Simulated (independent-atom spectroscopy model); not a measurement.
Calculated: angle-resolved photoelectron peak ratio of a uniform film on a substrate, with effective attenuation lengths from TPP-2M inelastic mean free paths (nominal band gaps) corrected for elastic scattering by the single-scattering albedo, Dirac-Hartree-Slater cross sections, magic-angle geometry in the dipole approximation. Angles are from the surface normal. Film V (5.43 g/cm³) on Al₂O₃ (3.95 g/cm³), photon energy 1486.7 eV, peaks V 2p3/2 (film) and O 1s (substrate).

Attenuation lengths: 1.56 nm for the film peak in the film, 1.54 nm for the substrate peak in the film and 2.06 nm in the substrate.

Q: The model is R = R∞·[1 − exp(−d/(L_f cos θ))]/exp(−d/(L_s cos θ)), with L_f and L_s the lengths of the film and substrate peaks in the film, and R∞ = 1.486 the ratio of the two bulk signals. How thick is the film?

```
emission angle (°)  film/substrate ratio
                 0                 0.423
                10                 0.430
                20                 0.454
                30                 0.498
                40                 0.575
                45                 0.632
                50                 0.709
                55                 0.815
```

A: d = 0.39 nm. At normal emission 1 − exp(−d/L_f) = 0.221 and exp(−d/L_s) = 0.776, which gives R ≈ 0.423.
